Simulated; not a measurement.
KF:
```cif
data_FK
_chemical_formula_sum 'K1 F1'
_space_group_name_H-M_alt 'P 1'
_space_group_IT_number 1
_cell_length_a 3.17648
_cell_length_b 3.17648
_cell_length_c 3.17648
_cell_angle_alpha 90.000
_cell_angle_beta 90.000
_cell_angle_gamma 90.000
loop_
_space_group_symop_operation_xyz
  'x, y, z'
loop_
_atom_site_label
_atom_site_type_symbol
_atom_site_fract_x
_atom_site_fract_y
_atom_site_fract_z
_atom_site_occupancy
K1 K 0.00000 0.00000 0.00000 1
F1 F 0.50000 0.50000 0.50000 1
```

Relaxed with PBEsol.

**Question.** Decompose the optical modes at the zone centre into irreducible representations, and say which are infrared and Raman allowed.

**Answer.** Point group m-3m: Γ_opt = T1u. Infrared: T1u. Raman: none.

**Question.** Assign frequencies (DFPT, DFT-PBEsol with PAW potentials; without the LO–TO term).

**Answer.** T1u 146 cm⁻¹.

Space group Pm-3m (CsCl type). The workflow started from a Materials Project entry (that database holds measured and hypothetical structures alike); the Crystallography Open Database copy checked does not list it. It is not the phase usual at ambient conditions (space group No. 225). The cell was relaxed with PBEsol under the symmetry of its start; phonons on a q-mesh show no instability.

Potentials: the later of the program's two PAW sets.
